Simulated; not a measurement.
# AuS (zincblende structure)

Level of theory: DFT, PBE, scalar-relativistic, no spin polarisation; plane waves to 420 eV with PAW datasets, 10×10×10 k-mesh, Gaussian smearing of 0.05 eV; PAW files: the program's generated set soft_2.

```
Au S
1.0
     0.00000    2.83173    2.83173
     2.83173    0.00000    2.83173
     2.83173    2.83173    0.00000
Au S
1 1
Direct
  0.00000 0.00000 0.00000
  0.25000 0.25000 0.25000
```

The structure was built from a prototype; whether the compound forms in it isn't claimed.

The cell above was scaled in volume, its shape and atoms being fixed by the lattice's symmetry. Energies are counted from the cell above.

Cell and atoms are those of this level's equilibrium.

| V (Å³/atom) | ΔE (meV/atom) | P (GPa) |
| --- | --- | --- |
| 21.46 | 18.2 | 4.9 |
| 21.80 | 9.3 | 3.4 |
| 22.25 | ? | ? |
| 22.71 | 0.0 | 0.0 |
| 23.16 | 2.1 | -1.4 |
| 23.62 | 8.0 | -2.7 |
| 24.30 | 23.0 | -4.3 |
| 24.98 | 44.4 | -5.7 |

Q: Fill in the withheld row.

A: ΔE (meV/atom): 2.2, P (GPa): 1.6.

Q: What do the points give for the equilibrium volume, the bulk modulus and its pressure derivative (third-order Birch–Murnaghan)?

A: V0 = 22.70 Å³/atom, B0 = 76 GPa, B0′ = 5.1.

B0·V0 = 75.9 GPa × 22.70 Å³ = 10.75 eV/atom sets the scale: near the minimum ΔE ≈ ½ B0 V0 x², with x = V/V0 − 1, and a pressure of 0.8 GPa squeezes the volume by about 1 %. At the ends of the curve: x = −5.5 % predicts 16.2 meV/atom and the run gives 18.2; x = +10.0 % predicts 53.9 meV/atom and the run gives 44.4. The lopsidedness is anharmonic: atoms resist being pushed together more than being pulled apart.

Spin–orbit coupling, which matters for such heavy elements, is left out. The cell is a metal with an odd number of electrons, and spin polarisation wasn't tried.

Run times: 8 of the runs behind this (PBE single point; inputs of 2 atoms) needed 1.6 to 16 s of wall time each (median 1.8 s), on 2 threads of Arm Neoverse V1. Launch command: `dft run input.yaml --threads 2 --pin off --max-ram 2662MiB --backend cpu --events-out ev --progress --plain --runs-dir out`. The hosts were shared, and the program was a development build.
